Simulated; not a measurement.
In PBE (plane waves, PAW), BaC₂S₂N₂ in the monoclinic phase (C2/c; Ba on 4e, C on 8f, S on 8f, N on 8f) relaxes to a = 10.716 Å, b = 6.857 Å, c = 8.715 Å, β = 92.1°. Its formation energy from the elements is -0.47 eV/atom, with no fitted shifts.

It is gapped at this level: 3.93 eV (indirect). Electrons at the band edge weigh 1.2, 1.8, 2.6 mₑ (principal values). The hole mass is 1.4, 1.8, 15 mₑ (principal values).

An equation-of-state fit gives a bulk modulus of 16.1 GPa.

The workflow started from a Materials Project entry (that database holds measured and hypothetical structures alike); the Crystallography Open Database files this formula in space group No. 15, but the cells were not matched. Its standing as an ambient phase is unchecked. Symmetry was held in the PBE relaxation; whether a distortion lowers the energy is not shown. The references are the lowest solids computed at this level, not always the standard phases (solids in place of the gases). Spin–orbit coupling is left out wherever it is not named.

Potentials: the later of the program's two PAW sets.
